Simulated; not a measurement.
With PBEsol in a plane-wave PAW code, ZnS in the trigonal phase (R3m; Pearson symbol hR6) relaxes to a = 3.784 Å, c = 27.900 Å. Zn on 3a has 4 nearest neighbours from 2.32 Å (tetrahedral); Zn on 3a has 4 nearest neighbours from 2.32 Å (tetrahedral); Zn on 3a has 4 nearest neighbours from 2.32 Å (tetrahedral); S on 3a has 4 nearest neighbours from 2.32 Å (tetrahedral). Against the elements it lies at -79 kJ/mol-atom, with no fitted shifts.

The Kohn–Sham gap is 2.13 eV (direct). The valence maximum lies at Γ and the conduction minimum at Γ. The screened hybrid HSE06 puts the gap at 3.51 eV. The electron mass is 0.16, 0.18, 0.18 mₑ (principal values).

An equation-of-state fit gives a bulk modulus of 786 kbar. Perturbation theory gives ε∞ = 6.02 (xx = yy), 6.10 (zz). Born charges are Zn +1.92 to +1.94, S -1.93 e.

The workflow started from a Materials Project entry (that database holds measured and hypothetical structures alike); the Crystallography Open Database files this formula in space group No. 160, but the cells were not matched. It is not the phase usual at ambient conditions (space group No. 186, 216). The PBEsol relaxation kept the symmetry of its start; whether a distortion lowers the energy is not shown. The references are the lowest solids computed at this level, not always the standard phases.

Potentials: the later of the program's two PAW sets.
